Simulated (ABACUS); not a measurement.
Set-up for a self-consistent single point of CdS (P6_3mc, 4 atoms in the cell; from Materials Project mp-672).

```
CdS
1.0
    4.16884     0.00000     0.00000
   -2.08442     3.61032     0.00000
    0.00000     0.00000     6.77962
Cd S
2 2
Direct
  0.66667   0.33333   0.50022
  0.33333   0.66667   0.00022
  0.66667   0.33333   0.87678
  0.33333   0.66667   0.37678
```

All values come from this method and carry its errors: PBE with spin-orbit coupling, numerical atomic orbitals DZP (confined pseudo-atomic orbitals with Gaussian additions; energy shift 0.01 Ry), PseudoDojo 0.4 fully relativistic PBE (tails mended) pseudopotentials (ABACUS).

ABACUS settings:

- basis: DZP numerical atomic orbitals, energy shift 0.01 Ry
- KPT: MP 5 5 3 0 0 0
- basis_type: lcao
- dft_functional: PBE
- ecutwfc: 100 Ry
- smearing_method: gaussian
- smearing_sigma: 0.00367493 Ry
- nspin: 4
- noncolin: 0
- lspinorb: 1
- potentials: PseudoDojo 0.4 fully relativistic PBE (tails mended)
- symmetry: -1
- ks_solver: scalapack_gvx
- scf_nmax: 100
- scf_thr: 1.0e-07
- mixing_type: broyden
- mixing_beta: 0.4

Results:

```
Quantity                                                  Result
------------------------------------------------  --------------
Number of valence electrons                                   52
Number of bands                                               72
Number of k-points after the program's reduction              75
Size of the basis                                            156
Number of SCF iterations                                      14
Free energy E − TS                                -10141.9066 eV
Pressure                                                1.28 GPa
Total moment of the cell                                 0.00 μB
```

Stress (GPa, positive for compression):
```
1.29  0.00  0.00
0.00  1.29  0.00
0.00  0.00  1.26
```

For comparison: a first run (DFT, PBE, numerical atomic orbitals DZP (confined pseudo-atomic orbitals with Gaussian additions; energy shift 0.01 Ry), PseudoDojo 0.5 standard norm-conserving PBE (tails mended) pseudopotentials) was changed to give this one (symmetry: 1 → -1; symmetry_prec: 1e-05 → default; pseudopotentials: PseudoDojo 0.5 standard norm-conserving PBE (tails mended) → PseudoDojo 0.4 fully relativistic PBE (tails mended); nspin: default → 4; noncolin: default → 0; lspinorb: default → 1), and from it to this one the pressure moves little (1.38 to 1.28 GPa).

The atom-centred basis is finite, which shifts total energies and pressures against plane waves. The run is spin-polarised and ends with a net moment of 0.00 μB in the cell. The structure comes from a collection of computed structures, made at another level of theory; the collection holds predicted forms beside known ones.

Cost on one core: about 120 core-seconds (a rough figure).

The atomic orbitals were generated for these runs; they are not ABACUS's published sets and were checked against plane waves on a few crystals only.

“Tails mended”: in these copies of the files the far tail of each local potential was reset to the Coulomb form.
